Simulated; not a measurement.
GePd (CsCl type, Pm-3m) at seven volumes, PBEsol in a plane-wave PAW code, scaled uniformly. One row is withheld.

```csv
V (Å³/atom),P (GPa)
13.795,17.77
14.250,?
14.705,4.78
15.159,0.00
15.614,-3.73
16.069,-6.87
16.524,-9.49
```

### Question
Fit the shown pressures and predict the withheld one.

### Answer
Third-order Birch–Murnaghan: P = (3/2)B₀(x^(7/2) − x^(5/2))[1 + (3/4)(B′ − 4)(x − 1)] with x = (V₀/V)^(2/3). Least squares on the six rows gives V₀ = 15.166 Å³/atom, B₀ = 141.9 GPa, B′ = 5.90. At V = 14.250, x = 1.0424 and P = 10.62 GPa. The run itself gave 10.72 GPa.

A made-up cell: these elements were put on the sites of a structure type; neither database checked (COD, Materials Project) lists it. COD files the formula under space group No. 62. Whether it is the stable phase at ambient conditions was not checked. The PBEsol relaxation kept the symmetry of its start; its stability against distortions is not shown here. The run is not spin-polarised.

Potentials: the earlier of the program's two PAW sets. The files were generated under PBE; for other functionals the program regenerates the frozen cores, and for LDA and PBEsol the local potential too.
